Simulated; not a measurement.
ZnS:
```xyz
4
Lattice="3.7381 0.0000 0.0000 -1.8691 3.2373 0.0000 0.0000 0.0000 6.1430" Properties=species:S:1:pos:R:3 pbc="T T T"
Zn     0.0000     2.1582     0.0036
Zn     1.8691     1.0791     3.0752
S      0.0000     2.1582     2.3000
S      1.8691     1.0791     5.3715
```

This is the LDA-relaxed structure. x, y and z are the axes in which the lattice vectors are written.

**Question.** All from DFT-LDA with PAW potentials, unless another level is named. Estimate the piezoelectric stress constants (proper, relaxed ions, C/m²).

**Answer.** e15 = e24 = -0.11, e31 = e32 = -0.17, e33 = 0.20.

**Question.** Next, the Young's modulus?

**Answer.** 96.3 GPa.

Space group P6_3mc (wurtzite). The cell was relaxed with LDA under the symmetry of its start. Signs of piezoelectric constants follow the polarity of the cell as given.

Potentials: the earlier of the program's two PAW sets. The files were generated under PBE; for other functionals the program regenerates the frozen cores, and for LDA and PBEsol the local potential too.
